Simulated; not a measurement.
Simulated powder pattern, Cu Kα, λ = 1.54184 Å (kinematic, ideal powder, no thermal factors, no anomalous dispersion; the 30 strongest lines at most, above 1 %, up to 2θ = 90°):

```tsv
2θ (°)	I/Imax (%)
13.02	41
26.21	44
29.29	100
31.58	67
37.34	78
39.76	24
41.44	95
45.71	82
45.76	87
48.20	22
53.75	28
57.08	3.5
60.76	8.2
60.88	20
63.69	17
63.82	13
64.33	16
68.90	8.9
69.06	10
70.26	4.4
70.71	5.1
72.22	14
73.20	41
76.37	23
76.81	18
78.35	6.2
84.28	8.4
85.37	6.4
86.86	4.5
88.60	14
```

The pattern belongs to a structure relaxed with plane-wave PAW PBE.

Q: Pick the material that matches.
(A) MgB2, P6/mmm (Mg on 1a, B on 2d)
(B) AlRu, CsCl type
(C) AlBRu, Cmcm (Al on 4c, B on 4c, Ru on 4c)
(D) AlP, P6_422 (Al on 3c, P on 3d)

A: C, AlBRu, Cmcm (Al on 4c, B on 4c, Ru on 4c)

Q: Give the lattice parameters.

A: a = 2.896 Å, b = 13.601 Å, c = 3.411 Å.

The start of the workflow was typed in or built on a structure type; neither database checked (COD, Materials Project) lists it. Whether it is the stable phase at ambient conditions was not checked. Symmetry was held in the PBE relaxation; its stability against distortions is not shown here. The run is not spin-polarised.

Potentials: the later of the program's two PAW sets.
